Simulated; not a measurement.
With PBE in a plane-wave PAW code, FeBiO3 in the orthorhombic phase (Amm2; Bi on 2b, Fe on 2a, O on 2b, O on 4d) relaxes to a = 3.663 Å, b = 5.939 Å, c = 6.488 Å. Its formation energy from the elements is -1.18 eV/atom, with no fitted shifts.

The Kohn–Sham gap is 0.97 eV (indirect). Electrons at the band edge weigh 2.6, 3.4, 8.8 mₑ (principal values). The hole mass is 0.70, 3.2, 5.3 mₑ (principal values). The magnetic state found is antiferromagnetic.

The start of the workflow was typed in or built on a structure type; neither database checked (COD, Materials Project) lists it. It is not the phase usual at ambient conditions (space group No. 161). The cell was relaxed with PBE under the symmetry of its start, as lowered by the spin order; whether a distortion lowers the energy is not shown. Spin order of the final state: antiferromagnetic, chosen from 5 collinear starts compared on coarse meshes (ties went to the first, and starts can fall back to one state), not a proven ground state. No Hubbard U is applied. The references are the lowest solids computed at this level, not always the standard phases (solids in place of the gases). Scalar-relativistic: spin–orbit coupling is off unless named, which matters more the heavier the elements.

Potentials: the earlier of the program's two PAW sets.
